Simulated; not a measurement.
Input:

Relaxed Mg2Sn (antifluorite type, space group Fm-3m):

```xyz
3
Lattice="0.0000 3.3730 3.3730 3.3730 0.0000 3.3730 3.3730 3.3730 0.0000" Properties=species:S:1:pos:R:3 pbc="T T T"
Sn     0.0000     0.0000     0.0000
Mg     1.6865     1.6865     1.6865
Mg     5.0595     5.0595     5.0595
```

In this cell atom 1 (Sn, nearest neighbour Mg at 2.921 Å; its periodic images, 4.8 Å or more away, move with it) is moved by s along Cartesian x, unit vector (1.000, 0.000, 0.000); all other atoms and the cell stay fixed.

The numbers are results of PBEsol (plane waves to 420 eV, PAW, scalar-relativistic), not measurements. k mesh 10×10×10 (Γ-centred), Fermi-Dirac smearing 0.05 eV. E stands for the smeared free energy. With partly filled bands, energies and forces of such displacements shift with the k mesh and the smearing. At this level the bands of Mg2Sn touch or barely overlap; measurements give the solid a gap. Mg2Sn was relaxed with its symmetry unable to fall. The zero of ΔE is the undisplaced structure.

The scan covers s from -0.880 to 0.880 Å in 11 points.

Problem. Is the energy the same for equal positive and negative displacements?

Solution. Even: the same for both signs. With its periodic images moving along, the atom's site symmetry in this cell is m-3m.

Problem. What is the energy change at s = 0.880 Å?

Solution. 1541 meV/cell.

Problem. What force acts on the atom along the line at s = -0.880 Å?

Solution. 2.90 eV/Å.

Problem. What is the force constant k = d²E/ds² of this move at s = 0?

Solution. 4.60 eV/Å².

(For displaced atoms, the force is minus the slope of the energy, and its curvature is a force constant, which sets phonon frequencies.)
